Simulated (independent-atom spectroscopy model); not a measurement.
## KRb₂CrF₆: electron backscattering and penetration

Material: KRb₂CrF₆, density 3.644 g/cm³ (from a cell in the Crystallography Open Database). Monte Carlo simulation with 6000 electron tracks, free-atom Dirac elastic cross sections and the Joy-Luo stopping power; no straggling, secondaries or channelling.

Input settings:

```yaml
task: "sem"
elements: ["K", "Rb", "Cr", "F"]
counts: [1, 2, 1, 6]
density: 3.644   # g/cm^3
beam_energy: [5, 20, 30]   # keV
tilt: 45   # deg
```

Beam tilt 45° from the normal.

| beam (keV) | backscatter coefficient | mean exit energy / beam energy | depth holding 99 % of tracks (nm) | median deposition depth (nm) | radius holding 90 % of exits (nm) |
| --- | --- | --- | --- | --- | --- |
| 5 | 0.36 | 0.70 | 240 | 69 | 150 |
| 20 | 0.36 | 0.71 | 2400 | 690 | 1500 |
| 30 | 0.36 | 0.71 | 4800 | 1400 | 3000 |

Run: 1.6 s of CPU time on 1 thread of Intel(R) Xeon(R) Processor @ 2.60GHz (shared host), peak memory 0.87 GiB.
